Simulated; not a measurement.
## Defects and dopants in LaSi3Ir

Calculated with a plane-wave PAW code (scalar-relativistic, PAW set soft_2), not measured. The host crystal, relaxed (Kohn–Sham gap 0.00 eV):

```
La Si Ir
1.0
    -2.15008    2.15008    4.94474
     2.15008   -2.15008    4.94474
     2.15008    2.15008   -4.94474
La Si Ir
1 3 1
Cartesian
  0.0000 0.0000 -0.0132
  0.0000 2.1501 2.5944
  2.1501 0.0000 2.5944
  0.0000 0.0000 4.0751
  0.0000 0.0000 6.4686
```

Atoms are relaxed in small periodic supercells at the host's cell. Formation energies are those of the neutral defect, with atoms from and to the elements' standard states and no corrections; they are left out where an element with a U changes, an open 4f shell is known to end too high at times, atoms moved far or the cell holds a carrier in a band. Distances are those to the atoms of the nearest element, out to 1.25 times the shortest (mean and range); atoms of other elements can lie among them. They are left out where the atom moved off its site or the cell is too small to hold the shell. Moments under 0.05 μB aren't shown.

```csv
defect,method,host atoms,formation energy (eV),"nearest element, host → defect (Å)",notes
Li interstitial,PBE,25,?,?,a
F interstitial,PBE,25,-1.74,–,a
Si vacancy,PBE,25,2.18,2 Ir: 2.40 → 2.46,–
Ir vacancy,PBE,25,3.64,5 Si: 2.40 → 2.35 (2.28 to 2.61),–
```

Notes: a, one start site alone, and another structure may lie lower.

What does the calculation give for the withheld row?

formation energy (eV): 1.50; nearest element, host → defect (Å): 3 Si: 2.40 (2.19 to 2.66) → 2.44 (2.40 to 2.46).

Among the PBE rows the formation energy rises in the order F interstitial (-1.74), Li interstitial (1.50), Si vacancy (2.18), Ir vacancy (3.64).

Caveats: one start alone; small cells.

Wall time of the runs, where recorded: PBE single point (4 runs, 25 atoms), 6.2 to 7.7 s each; PBE cell relaxation (4 runs, 5 atoms), 22 to 27 s each; PBE relaxation (4 runs, 24 to 26 atoms), 81 s to 6.3 min each. They ran on 8 threads of Arm Neoverse V1 or Arm Neoverse V2. Launch command: `dft run input.yaml --threads 8 --pin off --max-ram 14336MiB --backend cpu --events-out ev --progress --plain --runs-dir out`. This isn't a like-for-like benchmark. The machines were shared, so the times are rough. The program was a development build.
